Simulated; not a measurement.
MoS2 (fluorite, Fm-3m) at seven volumes, plane-wave PAW PBEsol, scaled uniformly. One row is withheld.

| V (Å³/atom) | P (GPa) |
|---|---|
| 14.771 | 17.78 |
| 15.258 | 10.92 |
| 15.745 | ? |
| 16.232 | 0.00 |
| 16.719 | -4.27 |
| 17.206 | -7.91 |
| 17.693 | -11.01 |

Task: Fit the shown pressures and predict the withheld one.

Result: Third-order Birch–Murnaghan: P = (3/2)B₀(x^(7/2) − x^(5/2))[1 + (3/4)(B′ − 4)(x − 1)] with x = (V₀/V)^(2/3). Least squares on the six rows gives V₀ = 16.233 Å³/atom, B₀ = 153.9 GPa, B′ = 4.29. At V = 15.745, x = 1.0206 and P = 5.02 GPa. The run itself gave 5.01 GPa.

The cell is a constructed one: a structure type filled with these elements; neither database checked (COD, Materials Project) lists it. It is not the phase usual at ambient conditions (space group No. 160, 194). The cell was relaxed with PBEsol under the symmetry of its start; its stability against distortions is not shown here. No spin polarisation was allowed.

Potentials: the earlier of the program's two PAW sets. The files were generated under PBE; for other functionals the program regenerates the frozen cores, and for LDA and PBEsol the local potential too.
